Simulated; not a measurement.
YN:
Space group Fm-3m (No. 225); a = b = c = 4.896 Å, α = β = γ = 90.00°

| atom | site | symmetry | x | y | z |
|---|---|---|---|---|---|
| N | 4a | m-3m | 0.0000 | 0.0000 | 0.0000 |
| Y | 4b | m-3m | 0.5000 | 0.5000 | 0.5000 |
(The calculation used a cell of 2 atoms; values per cell refer to that cell.)

Relaxed with r²SCAN. Independent-particle spectrum: no excitons, no local fields, no scissors shift; 0.1 eV broadening; ε₁ of the summed bands alone.

Problem. Tabulate the dielectric function from the unnamed program at the r²SCAN level (PAW).

Solution. 

```
E (eV)  ε₁ xx  ε₂ xx
------  -----  -----
0.0      9.45   0.00
0.5      9.88   0.00
1.0     13.13   1.78
1.5      9.23   5.25
2.0      7.46   4.97
2.5      6.56   4.65
3.0      6.09   4.47
3.5      5.74   4.75
4.0      4.77   4.28
4.5      4.75   3.71
5.0      5.26   3.59
5.5      5.79   3.93
6.0      5.64   5.08
6.5      5.16   5.69
7.0      4.71   6.21
7.5      4.49   7.08
8.0      1.94   7.82
8.5      1.96   6.95
9.0      0.50   7.76
9.5     -1.66   8.07
10.0    -3.80   6.17
10.5    -3.49   3.05
11.0    -2.42   2.13
11.5    -1.87   1.33
12.0    -1.26   0.89
```

Problem. From ε at 1.5 eV (xx: 9.23 + 5.25i), find n, k, the normal reflectivity and the absorption coefficient.

Solution. n = 3.15, k = 0.833, R = 30 %, α = 2kE/ħc = 130000 cm⁻¹.

With all bands, ε∞ without local fields is 9.52. DFPT, with local fields, gives 9.57.

The r²SCAN relaxation kept the symmetry of its start; of distortions, only those at the zone centre were tested. The run is not spin-polarised. Spin–orbit coupling is left out wherever it is not named.

Potentials: the later of the program's two PAW sets.
